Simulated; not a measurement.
GaAs in space group P6_3mc (No. 186; Pearson symbol hP12) at seven volumes, PBE (plane waves, PAW), shape and atoms relaxed at each. One row is withheld.

| V (Å³/atom) | P (GPa) |
|---|---|
| 21.560 | 7.16 |
| 22.271 | 4.36 |
| 22.981 | ? |
| 23.692 | 0.00 |
| 24.403 | -1.62 |
| 25.114 | -3.04 |
| 25.824 | -4.22 |

Task: Fit the shown pressures and predict the withheld one.

Result: P = (3/2)B₀(x^(7/2) − x^(5/2))[1 + (3/4)(B′ − 4)(x − 1)] with x = (V₀/V)^(2/3). Least squares on the six rows gives V₀ = 23.701 Å³/atom, B₀ = 60.3 GPa, B′ = 4.78. At V = 22.981, x = 1.0208 and P = 2.00 GPa. The run itself gave 1.99 GPa.

A made-up cell: these elements were put on the sites of a structure type; the Crystallography Open Database copy checked does not list it. It is not the phase usual at ambient conditions (space group No. 216). The cell was relaxed with PBE under the symmetry of its start; whether a distortion lowers the energy is not shown.

Potentials: the later of the program's two PAW sets.
